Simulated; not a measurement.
MnS:
```yaml
crystal:
  lattice:
    - [1.83075, 1.05698, 5.94448]
    - [-1.83075, 1.05698, 5.94448]
    - [0.00000, -2.11397, 5.94448]
  atoms:
    - { symbol: Mn, position: [0.00000, 0.00000, 0.00000], spin: 4.5 }
    - { symbol: S, position: [0.75000, 0.75000, 0.75000] }
    - { symbol: Mn, position: [0.50000, 0.50000, 0.50000], spin: -4.5 }
    - { symbol: S, position: [0.25000, 0.25000, 0.25000] }
```

Relaxed with r²SCAN.

Task: Map the electron localisation function on the plane through (0.000, 0.000, 0.000) spanned by u = [1, -1, 0] and v = [1, 1, -1] in lattice vectors, from DFT-r²SCAN with PAW potentials.

Result: x is the fraction of u, y of v (the angle between them is 90°; rows are the nearest grid lines); atoms in the plane: Mn at (0.00, 0.00), S at (0.50, 0.25), Mn at (0.00, 0.50), S at (0.50, 0.75).
```
y \ x   0.000  0.111  0.167  0.278  0.389  0.444  0.556  0.611  0.722  0.833  0.889   1.00
------  -----  -----  -----  -----  -----  -----  -----  -----  -----  -----  -----  -----
1.00    0.905  0.748  0.537  0.116  0.094  0.093  0.093  0.094  0.116  0.537  0.748  0.905
0.917   0.540  0.393  0.227  0.191  0.583  0.667  0.667  0.583  0.191  0.227  0.393  0.540
0.833   0.087  0.180  0.392  0.823  0.851  0.802  0.802  0.851  0.823  0.392  0.180  0.087
0.778   0.093  0.385  0.664  0.853  0.539  0.123  0.123  0.539  0.853  0.664  0.385  0.093
0.694   0.092  0.297  0.579  0.855  0.752  0.536  0.536  0.752  0.855  0.579  0.297  0.092
0.611   0.289  0.183  0.132  0.426  0.780  0.810  0.810  0.780  0.426  0.132  0.183  0.289
0.528   0.870  0.709  0.502  0.111  0.136  0.155  0.155  0.136  0.111  0.502  0.709  0.870
0.472   0.870  0.709  0.502  0.111  0.136  0.155  0.155  0.136  0.111  0.502  0.709  0.870
0.389   0.289  0.183  0.132  0.426  0.780  0.810  0.810  0.780  0.426  0.132  0.183  0.289
0.306   0.092  0.297  0.579  0.855  0.752  0.536  0.536  0.752  0.855  0.579  0.297  0.092
0.222   0.093  0.385  0.664  0.853  0.539  0.123  0.123  0.539  0.853  0.664  0.385  0.093
0.167   0.087  0.180  0.392  0.823  0.851  0.802  0.802  0.851  0.823  0.392  0.180  0.087
0.0833  0.540  0.393  0.227  0.191  0.583  0.667  0.667  0.583  0.191  0.227  0.393  0.540
0.000   0.905  0.748  0.537  0.116  0.094  0.093  0.093  0.094  0.116  0.537  0.748  0.905
```

The density is the valence pseudo-density with augmentation charge, so density and ELF within about 1 Å of a nucleus are not all-electron values.

Space group R-3m (nearly rock salt). The cell lies within 0.08 Å of space group Fm-3m (rock salt), so the lower symmetry may be a remainder of the relaxation or due to the spin order. The cell was relaxed with r²SCAN under the symmetry of its start, as lowered by the spin order. Spin order of the final state: antiferromagnetic, chosen from 3 collinear starts compared on coarse meshes (ties went to the first, and starts can fall back to one state), not a proven ground state. Other orbital occupations within this spin state were not tried. No Hubbard U is applied.

Potentials: the later of the program's two PAW sets.
